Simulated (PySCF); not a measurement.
A molecule has these computed properties:

* **dipole moment (ωB97X/def2-TZVPD, PySCF; gas phase, geometry PBE0-D3(BJ)/def2-TZVPD)**: 4.75 D
* **mean static polarisability (M06-2X/def2-TZVPD, PySCF; gas phase, geometry PBE-D3(BJ)/def2-TZVPD)**: 100 bohr³
* **dipole moment (M06-2X/def2-TZVPD, PySCF; gas phase, geometry PBE-D3(BJ)/def2-TZVPD)**: 5.05 D
* **mean static polarisability (r2SCAN/def2-TZVPD, PySCF; gas phase, geometry PBE-D3(BJ)/def2-TZVPD)**: 127 bohr³
* **mean static polarisability (PBE/def2-TZVPD, PySCF; gas phase, geometry PBE0-D3(BJ)/def2-TZVPD)**: 127 bohr³
* **dipole moment (r2SCAN/def2-TZVPD, PySCF; gas phase, geometry PBE-D3(BJ)/def2-TZVPD)**: 4.61 D
* **mean static polarisability (ωB97X/def2-TZVPD, PySCF; gas phase, geometry PBE0-D3(BJ)/def2-TZVPD)**: 144 bohr³
* **dipole moment (PBE/def2-TZVPD, PySCF; gas phase, geometry PBE-D3(BJ)/def2-TZVPD)**: 4.50 D
* **dipole moment (PBE/def2-TZVPD, PySCF; gas phase, geometry PBE0-D3(BJ)/def2-TZVPD)**: 4.36 D

Task: Identify it.
A) F3Y (SMILES [F][Y]([F])[F])
B) F2Y+ (SMILES [F][Y+][F])
C) F2Y (SMILES [F][Y][F], multiplicity 2)
D) OY (SMILES [O]=[Y], multiplicity 2)

Result: D, OY (SMILES [O]=[Y], multiplicity 2). The others differ: F2Y (SMILES [F][Y][F], multiplicity 2) has dipole moment 2.49 D (ωB97X/def2-TZVPD, PySCF; gas phase, geometry PBE0-D3(BJ)/def2-TZVP) and mean static polarisability 113 bohr³ (ωB97X/def2-TZVPD, PySCF; gas phase, geometry PBE0-D3(BJ)/def2-TZVP); F2Y+ (SMILES [F][Y+][F]) has mean static polarisability 23.8 bohr³ (PBE/def2-TZVPD, PySCF; gas phase, geometry B3LYP-D3(BJ)/def2-TZVP) and mean static polarisability 21.0 bohr³ (M06-2X/def2-TZVPD, PySCF; gas phase, geometry PBE-D3(BJ)/def2-TZVP); F3Y (SMILES [F][Y]([F])[F]) has dipole moment 0.00 D (r2SCAN/def2-TZVPD, PySCF; gas phase, geometry B3LYP-D3(BJ)/def2-TZVP) and mean static polarisability 32.2 bohr³ (r2SCAN/def2-TZVPD, PySCF; gas phase, geometry B3LYP-D3(BJ)/def2-TZVP).
